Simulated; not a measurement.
# Polymorphs of LaNbF₂

The calculation used DFT PBE, scalar-relativistic, plane waves, PAW. Settings: cutoff 420 eV, Γ-centred meshes spaced at most about 0.3 Å⁻¹, and about 0.25 Å⁻¹ or finer for metals (2π included), Gaussian smearing. Spin is collinear in cells that carry moments; the others ran without spin or lost their moments.

Formation energies are uncorrected and refer to the elements' standard structures at the same level (F₂ as a molecule).

These are static total energies at zero pressure. Larger cells and other orderings weren't all tried, so the list isn't exhaustive. A magnetic state wasn't ruled out in cells without spin, among them P4/nmm, Amm2. Another magnetic order may lie lower.

Invented guesses were relaxed alike, and ends that match in structure, energy and magnetic state were merged. ΔE counts from the first row. Coordination counts F atoms around La and Nb (those within 1.25 times the shortest such distance or 1.15 times the sum of covalent radii, 1.27 where that leaves under three; a plus sign parts nearer from farther groups; the shortest distance is added where it exceeds 1.18 times the sum of covalent radii; a slash parts the counts of unlike sites). The ends were matched against large subsets of the Crystallography Open Database and the Materials Project, so a missing match doesn't prove that a structure is unreported.

```csv
#,reached from,type and space group,atoms,Å³/atom,coordination,ΔE (meV/atom),gap on mesh (eV),moments,in databases
1,a cell proposed by chemical analogy,P4/nmm (No. 129),8,17.7,"La 8, Nb 4 from 3.8 Å",0,0.00,none,no match
2,NbO2F type (Amm2),Amm2 (No. 38),8,24.3,"La 3/3+2, Nb 2/6+9 from 3.9 Å",275,0.00,none,no match
3,"MnCuO2 type (C2/m), changed on relaxing",R-3m (No. 166),4,20.2,"La 6, Nb 2",440,0.00,"parallel, 1.0 μB",no match
```

The lowest: Space group P4/nmm (No. 129), tetragonal, a = 3.690 Å, c = 10.387 Å. Around La lie 8 F at 2.55–2.61 Å, 1 F at 3.66 Å, 4 La at 3.69 Å and 4 Nb at 3.90 Å; Nb is surrounded by 4 Nb at 2.61 Å, 4 Nb at 3.69 Å, 4 F at 3.77 Å and 4 La at 3.90 Å; F on a site of symmetry -4m2 has 4 La at 2.55 Å and 8 F at 2.61–2.65 Å; around F on a site of symmetry 4mm lie 4 La at 2.61 Å and 4 F at 2.65 Å. Its energy over the elements is −2.20 eV/atom. Whether it is stable depends on the other phases of the system, which aren't compared here. An observed structure of this formula, if there is one, may be missing.

```
La Nb F
1.0
     3.68984    0.00000    0.00000
     0.00000    3.68984    0.00000
     0.00000    0.00000   10.38723
La Nb F
2 2 4
Cartesian
  1.8449 0.0000 8.6271
  0.0000 1.8449 1.7601
  1.8449 1.8449 5.1936
  0.0000 0.0000 5.1936
  1.8449 1.8449 0.0000
  0.0000 0.0000 0.0000
  1.8449 0.0000 1.9012
  0.0000 1.8449 8.4860
```

The second: Space group Amm2 (No. 38), orthorhombic, a = 4.390 Å, b = 7.329 Å, c = 12.070 Å. Around La on its first site lie 3 F at 2.27–2.40 Å and 3 Nb at 3.35–3.48 Å; La on its second site is surrounded by 3 F at 2.26–2.27 Å, 2 F at 2.49 Å, 2 La at 3.96 Å and 3 Nb at 4.06–4.16 Å; Nb on its first site has 2 Nb at 2.39 Å and 2 La at 3.35 Å; F on a site of symmetry mm2 has 2 La at 2.27 Å and 4 F at 2.99 Å; 3 more sites not described. Counting F atoms around La and Nb, the first has La 8, Nb 4 from 3.8 Å and the second has La 3/3+2, Nb 2/6+9 from 3.9 Å. Cells relaxed within their symmetry can be saddle points.

```cif
data_structure
_symmetry_space_group_name_H-M 'P 1'
_symmetry_Int_Tables_number 1
_cell_length_a 4.3900
_cell_length_b 7.0606
_cell_length_c 7.0606
_cell_angle_alpha 62.532
_cell_angle_beta 90.000
_cell_angle_gamma 90.000
_cell_volume 194.17
loop_
_atom_site_label
_atom_site_type_symbol
_atom_site_fract_x
_atom_site_fract_y
_atom_site_fract_z
_atom_site_occupancy
La1 La 0.00000 0.55112 0.55112 1
La2 La 0.00000 0.92677 0.92677 1
Nb1 Nb 0.50000 0.34184 0.34184 1
Nb2 Nb 0.00000 0.26289 0.26289 1
F1 F 0.50000 0.97537 0.97537 1
F2 F 0.00000 0.73960 0.73960 1
F3 F 0.00000 0.91861 0.28380 1
F4 F 0.00000 0.28380 0.91861 1
```

Some types were kept out of the candidates beforehand, so the set may lack a known form.
